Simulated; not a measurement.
Input:

Input:
```yaml
crystal:
  lattice:
    - [4.5019417695, 0.0, 0.0]
    - [-2.2509708847, 3.8987959387, 0.0]
    - [0.0, 0.0, 5.4547778895]
  atoms:
    - { symbol: Ti, position: [0.6666666667, 0.3333333333, 0.25] }
    - { symbol: Ti, position: [0.3333333333, 0.6666666667, 0.75] }
    - { symbol: Ti, position: [0.0, 0.0, 0.0] }
    - { symbol: Ti, position: [0.0, 0.0, 0.5] }
    - { symbol: Ga, position: [0.6666666667, 0.3333333333, 0.75] }
    - { symbol: Ga, position: [0.3333333333, 0.6666666667, 0.25] }
kpoints:
  mp_grid: { grid: [11, 11, 8] }
  band_path:
    path:
      - [[0.0, 0.0, 0.0], [0.5, 0.0, 0.0], [0.3333333333, 0.3333333333, 0.0], [0.0, 0.0, 0.0], [0.0, 0.0, 0.5], [0.5, 0.0, 0.5], [0.3333333333, 0.3333333333, 0.5], [0.0, 0.0, 0.5]]  # Γ-M-K-Γ-A-L-H-A
      - [[0.5, 0.0, 0.5], [0.5, 0.0, 0.0]]  # L-M
      - [[0.3333333333, 0.3333333333, 0.5], [0.3333333333, 0.3333333333, 0.0]]  # H-K
    npoints: 12
hamiltonian:
  xc: r2scan
  pseudopotentials: { kind: paw }
scf:
  n_extra_bands: 12
  convergence: { dr2_threshold: 0.0000000001 }
  occupations: { method: gaussian, width: 0.1 }
checkpoint: { write: metal.run }
output:
  forces: true
  stress: true
  eigenvalues: true
  cutoff_correction: 700 eV
  dos:
    e_range: [-15.0, 12.0]
    de: 0.05
    nscf_kmesh: { grid: [16, 16, 12] }
    projected: { site_lists: { cell: [Ga, Ti] } }
```

Output (shortened):

```
Pseudopotential: Ti, paw, valence charge 12
Pseudopotential: Ga, paw, valence charge 13
Functional definition: r2SCAN
Crystal: 6 atoms, lattice volume = 95.743 Å³
Basis set: ecut = 500 eV, 2425 PW (Γ), exchange–correlation on 144×144×160 points (64 copies of the dense FFT grid, shifted against one another)
Bands: 49, of which v1, the nominal top of the filled ones, is band 37 counted from 1 (36 counted from 0)
Symmetry: 24 space group operations
Space group: P63/mmc (ITA 194), of the structure as read, at distance tolerance 4.6e-5 Å
k-points: 80 of 968
SCF iter   1: F=—  HF=-17600.737208 eV  |F-HF|=—  |Δ(HF+E_count)|=         —  Δρ=1.86e-2  dr2=4.04e-1  dr2_τ=4.83e-2  ethr=1.77e-3  ⟨swp⟩=5.9  Hψ=15599  notcnv=0  defer=6
preconditioner: auto → Kerker (q_TF=auto, 2.614 Å⁻¹)
SCF iter   2: F=—  HF=-17600.804277 eV  |F-HF|=—  |Δ(HF+E_count)|=   6.71e-2  Δρ=6.98e-3  dr2=4.64e-2  dr2_τ=5.62e-3  ethr=5.46e-4  ⟨swp⟩=2.0  Hψ=6932  notcnv=0  defer=437
SCF iter   3: F=—  HF=-17600.805959 eV  |F-HF|=—  |Δ(HF+E_count)|=   1.68e-3  Δρ=5.35e-3  dr2=3.71e-2  dr2_τ=2.16e-3  ethr=6.27e-5  ⟨swp⟩=3.0  Hψ=6845  notcnv=0  defer=437
SCF iter   4: F=—  HF=-17600.805558 eV  |F-HF|=—  |Δ(HF+E_count)|=   4.01e-4  Δρ=2.74e-3  dr2=4.88e-3  dr2_τ=4.37e-4  ethr=5.01e-5  ⟨swp⟩=2.0  Hψ=4515  notcnv=0  defer=437
SCF iter   5: F=—  HF=-17600.807312 eV  |F-HF|=—  |Δ(HF+E_count)|=   1.75e-3  Δρ=9.86e-4  dr2=6.82e-4  dr2_τ=4.84e-5  ethr=6.59e-6  ⟨swp⟩=2.0  Hψ=5161  notcnv=0  defer=437
SCF iter   6: F=—  HF=-17600.807523 eV  |F-HF|=—  |Δ(HF+E_count)|=   2.11e-4  Δρ=3.39e-4  dr2=7.30e-5  dr2_τ=2.53e-6  ethr=9.22e-7  ⟨swp⟩=2.0  Hψ=5186  notcnv=0  defer=437
SCF iter   7: F=—  HF=-17600.807587 eV  |F-HF|=—  |Δ(HF+E_count)|=   6.38e-5  Δρ=7.20e-5  dr2=3.95e-6  dr2_τ=1.43e-7  ethr=9.86e-8  ⟨swp⟩=2.5  Hψ=6359  notcnv=0  defer=437
SCF iter   8: F=—  HF=-17600.807588 eV  |F-HF|=—  |Δ(HF+E_count)|=   1.49e-6  Δρ=1.91e-5  dr2=4.53e-7  dr2_τ=1.22e-8  ethr=5.34e-9  ⟨swp⟩=2.0  Hψ=5614  notcnv=0  defer=437
SCF iter  12: F=-17600.807588 eV  HF=-17600.807588 eV  |F-HF|=1.09e-11  |Δ(HF+E_count)|=  3.64e-12  Δρ=1.14e-7  dr2=1.49e-11  dr2_τ=8.24e-13  ethr=1.00e-12  ⟨swp⟩=9.1  Hψ=15267  notcnv=0
SCF 1 converged in 12 iterations: F = -17600.807588 eV  dr2 = 1.49e-11
NSCF: frozen V_eff on 111 k-points
NSCF: frozen V_eff on 210 k-points
SCF converged after 12 iterations
Free energy (F): -17600.807588 eV
Harris-Foulkes:  -17600.807588 eV  (|F-HF|=1.09e-11)
Internal energy: -17600.778135 eV  (E = F + TS)
E sigma→0 (E₀):  -17600.792862 eV
Entropy (-TS):   -0.029453 eV (-4.909 meV/atom)
Estimated correction to a cutoff of 700 eV: -0.012951 eV
Fermi energy:    13.496593 eV
--- Per-component energies (eV) ---
  E_band       = -642.087863
  E_kinetic    = 1326.114611
  E_local      = -6411.181423  (includes V_loc(G=0)·N_el)
  E_nonlocal   = 878.225055
  E_hartree    = 2868.518188
  E_xc         = -500.911614
  E_vxc        = -657.212239  (∫ρ·V_xc dr)
  E_paw        = -8228.105753  (= ΣΔE_a)
  E_vpaw       = -1558.544060  (= ΣTr[D̂ρ^β])
  E_aug_tail   = 0.000284  (compensation charges beyond the density's cutoff)
  E_vtau       = 43.473441  (kinetic-family band-sum trace: ∫τ·v_τ [+ j·A + Jᵃ·Aᵃ] dr)
  E_ewald      = -7531.117514
  E_core_change = -2.319968  (= ΣΔE_core)
  E_smearing   = -0.029453  (= −TS)
  E_closure    = 0.000000  (closes the sum)
  Σ components = -17600.807588   (vs F -17600.807588, Δ=0.00e0)
  [band-id]    e_kinetic+e_local+e_nonlocal+2·e_hartree+e_vxc+e_vpaw+e_augmentation_tail+e_vtau = -642.087956   (vs E_band -642.087863, Δ=-9.30e-5)
--- Forces (eV/Å), atoms counted from 1 ---
  atom   1  Ti     0.00000000     0.00000000     0.00000000
  atom   2  Ti     0.00000000     0.00000000     0.00000000
  atom   3  Ti     0.00000000     0.00000000     0.00000000
  atom   4  Ti     0.00000000     0.00000000     0.00000000
  atom   5  Ga     0.00000000     0.00000000     0.00000000
  atom   6  Ga     0.00000000     0.00000000     0.00000000
  max |Σ_I F_I| component: 1.39e-17 eV/Å
--- Stress (GPa, compression-positive) ---
        0.007013       0.000000       0.000000
        0.000000       0.007013       0.000000
        0.000000       0.000000      -0.013548
  P = ⅓ Tr σ = 0.0002 GPa (0.002 kbar)
--- Band table (eV; the first three rows and the last of 80) ---
  k-point 0: bands = ["-45.5567", "-45.5286", "-45.3914", "-45.3288", "-20.9374", "-20.8451", "-20.8451", "-20.8304", "-20.7941", "-20.7417", "-20.7417", "-20.5429", "-20.5429", "-20.5008", "-20.5008", "-20.2930", "-1.0715", "-1.0708", "-1.0536", "-1.0536", …
  k-point 1: bands = ["-45.5553", "-45.5294", "-45.3893", "-45.3315", "-20.9155", "-20.8415", "-20.8415", "-20.8274", "-20.7961", "-20.7462", "-20.7462", "-20.5408", "-20.5408", "-20.5021", "-20.5021", "-20.3180", "-1.0690", "-1.0684", "-1.0522", "-1.0522", …
  k-point 2: bands = ["-45.5516", "-45.5319", "-45.3833", "-45.3389", "-20.8616", "-20.8311", "-20.8311", "-20.8100", "-20.8016", "-20.7585", "-20.7585", "-20.5352", "-20.5352", "-20.5059", "-20.5059", "-20.3888", "-1.0629", "-1.0627", "-1.0485", "-1.0485", …
  k-point 79: bands = ["-45.5309", "-45.5309", "-45.3718", "-45.3718", "-20.9081", "-20.9081", "-20.8122", "-20.8122", "-20.7632", "-20.7632", "-20.5861", "-20.5861", "-20.5453", "-20.5453", "-20.4615", "-20.4615", "-1.0492", "-1.0492", "-1.0442", "-1.0442", …
```

Cost: very roughly 80 core-seconds on shared cores.

Space group P6_3/mmc. The workflow started from a Materials Project entry (that database holds measured and hypothetical structures alike); the Crystallography Open Database files this formula in space group No. 194, but the cells were not matched. Whether it is the stable phase at ambient conditions was not checked. Symmetry was held in the r²SCAN relaxation; its stability against distortions is not shown here. No spin polarisation was allowed. Scalar-relativistic: spin–orbit coupling is off unless named, which matters more the heavier the elements.

Potentials: the later of the program's two PAW sets.

The program is a plane-wave DFT code.
